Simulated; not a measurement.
## Relaxing AcSe (rocksalt structure)

Computed with an electronic-structure code (plane waves, PAW, 600 eV cutoff): PBE, scalar-relativistic, no spin polarisation, Γ-centred 10×10×10 mesh, 0.05 eV Gaussian smearing; PAW files: the program's generated set soft_2.

This is a trial structure made by placing the elements on a prototype's sites, so it needn't be the stable form.

The first cell:

```cif
data_structure
_symmetry_space_group_name_H-M 'P 1'
_symmetry_Int_Tables_number 1
_cell_length_a 4.7601
_cell_length_b 4.7601
_cell_length_c 4.7601
_cell_angle_alpha 60.000
_cell_angle_beta 60.000
_cell_angle_gamma 60.000
_cell_volume 76.26
loop_
_atom_site_label
_atom_site_type_symbol
_atom_site_fract_x
_atom_site_fract_y
_atom_site_fract_z
_atom_site_occupancy
Ac1 Ac 0.50000 0.50000 0.50000 1
Se1 Se 0.00000 0.00000 0.00000 1
```

The first steps of the search for zero pressure:

```tsv
run	level	k-mesh	kind	V (Å³/atom)	P (GPa)	gap on the mesh (eV)
1	PBE	6×6×6	fixed cell	38.13	-7.5	metal
2	PBE	6×6×6	fixed cell	36.23	-6.2	metal
```

Question: At which volume does PBE reach zero pressure?

Answer: 31.48 Å³/atom, about 17.4 % under the start.

The steps that followed:

```tsv
run	level	k-mesh	kind	V (Å³/atom)	P (GPa)	E − E(final) (meV/atom)	gap on the mesh (eV)
3	PBE	6×6×6	fixed cell	34.41	-4.5	–	metal
4	PBE	6×6×6	fixed cell	32.69	-2.1	–	metal
5	PBE	6×6×6	fixed cell	31.48	0.1	–	metal
6	PBE	10×10×10	fixed cell	31.48	0.0	0.0	metal
```

The cell is relaxed to zero pressure at this level.

The final structure (symmetry read at 0.01 Å). Symmetry: Fm-3m, No. 225, cubic system. Conventional cell: a = 6.315 Å, b = 6.315 Å, c = 6.315 Å, α = 90.00°, β = 90.00°, γ = 90.00°. Around Ac (site symmetry m-3m) lie 6 Se at 3.16 Å. Se (site symmetry m-3m) has 6 Ac at 3.16 Å as nearest neighbours. (Shells end 15 % past the nearest neighbour.)

| atom | site | symmetry | x | y | z |
| --- | --- | --- | --- | --- | --- |
| Ac | 4b | m-3m | 0.5000 | 0.0000 | 0.0000 |
| Se | 4a | m-3m | 0.0000 | 0.0000 | 0.0000 |

At the final geometry the gap, band path included, is zero (metallic). The equation of state gives B0 = 63 GPa and B0′ = 5.5. Against the elements' standard states, run alike and uncorrected, the formation energy is -1.87 eV/atom. 

**What lies behind the numbers.**

The calculation's cell holds 37 valence electrons, an odd number. Without magnetic order each band takes two, so one stays part-filled and the crystal must be a metal. A formal count (Ac³⁺, Se²⁻) leaves 1 electron a formula unit beyond the anions' closed shells. It goes into the bands above the anion p states, which fits the metal found.

Scalar-relativistic only: spin–orbit splittings of the heavy atoms' levels are missing. Spin polarisation wasn't tried.

Cost: 14 of the runs behind this (PBE single point; inputs of 2 atoms) took 1.1 to 11 s of wall time each (median 2.2 s), on 2 threads of Intel Xeon 6975P-C (Granite Rapids). Launch command: `dft run input.yaml --threads 2 --pin off --max-ram 3072MiB --backend cpu --events-out ev --progress --plain --runs-dir out`. The hosts were shared with other jobs. The program was a development build.
